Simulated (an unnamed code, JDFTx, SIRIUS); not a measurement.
**HfTaN2: 3 runs at one level of theory**

```xyz
4
Lattice="1.5863 0.9159 5.1344 -1.5863 0.9159 5.1344 0.0000 -1.8317 5.1344" Properties=species:S:1:pos:R:3 pbc="T T T"
Ta    0.0000    0.0000    7.7016
Hf    0.0000    0.0000    0.0000
N     0.0000    0.0000   11.5478
N     0.0000    0.0000    3.8554
```

The cell comes from a database or a generator and needn't be the stable form of this composition.

Alike in all runs: task single point; functional PBEsol; k mesh 10 × 10 × 10; occupations fermi-dirac, width 0.05 eV; no spin polarisation; no spin-orbit coupling. Pressure is positive in compression and, in plane waves, holds the error of the finite cutoff.

```json
{"program and potentials": "unnamed code, all-electron LAPW, scalar-relativistic", "plane-wave cutoff (eV)": "-", "notes": "-", "pressure (GPa)": "-7.68", "largest force (eV/Å)": "0.257"}
{"program and potentials": "SIRIUS, all-electron FP-LAPW, apw+lo standard", "plane-wave cutoff (eV)": "-", "notes": "-", "pressure (GPa)": "-", "largest force (eV/Å)": "0.256"}
{"program and potentials": "JDFTx, PseudoDojo-SR-PBEsol-0.4.1-standard with smoothed tails", "plane-wave cutoff (eV)": "1143", "notes": "-", "pressure (GPa)": "-8.44", "largest force (eV/Å)": "0.196"}
```

Force on atom 3 (N), eV/Å:

```
                                        program and potentials      x      y      z
               unnamed, all-electron LAPW, scalar-relativistic  0.000  0.000  0.257
                 SIRIUS, all-electron FP-LAPW, apw+lo standard  0.000  0.000  0.256
JDFTx, PseudoDojo-SR-PBEsol-0.4.1-standard with smoothed tails  0.000  0.000  0.196
```

The pressure spans -8.44 (JDFTx, PseudoDojo-SR-PBEsol-0.4.1-standard with smoothed tails) to -7.68 GPa (unnamed code, all-electron LAPW, scalar-relativistic), with all-electron results at -7.68.

The functional is the same throughout but for its coding, so the spread measures potentials, basis and numerics; runs on potential files found faulty are left out.

Wall time of the runs with 4 atoms in the input: PBEsol single point in the unnamed code, 74 s on 2 threads of Arm Neoverse V2. The hosts were shared with other jobs. The unnamed code was a development build.
